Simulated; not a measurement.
CaO in space group P6_3/mmc (No. 194; Ca on 2d, O on 2c) at seven volumes, DFT-PBEsol with PAW potentials, shape and atoms relaxed at each. One row is withheld.

```tsv
V (Å³/atom)	P (GPa)	gap on the k-mesh (eV)
14.622	10.71	3.49
15.104	6.56	3.37
15.586	?	?
16.068	0.00	3.14
16.550	-2.57	3.03
17.032	-4.77	2.92
17.514	-6.63	2.82
```

### Question
Fit the shown pressures and predict the withheld one.

### Answer
P = (3/2)B₀(x^(7/2) − x^(5/2))[1 + (3/4)(B′ − 4)(x − 1)] with x = (V₀/V)^(2/3). Least squares on the six rows gives V₀ = 16.068 Å³/atom, B₀ = 92.7 GPa, B′ = 4.31. At V = 15.586, x = 1.0205 and P = 3.02 GPa. The run itself gave 3.02 GPa.

### Question
Do the same for the gap.

### Answer
A parabola in y = ln(V/V₀) gives E_g = 3.14 + (-3.7)y + (0)y² eV; at y = -0.0305 that is 3.25 eV. The run gave 3.25 eV.

The start of the workflow was typed in or built on a structure type; the Crystallography Open Database copy checked does not list it. It is not the phase usual at ambient conditions (space group No. 225). Symmetry was held in the PBEsol relaxation; of distortions, only those at the zone centre were tested.

Potentials: the earlier of the program's two PAW sets. The files were generated under PBE; for other functionals the program regenerates the frozen cores, and for LDA and PBEsol the local potential too.
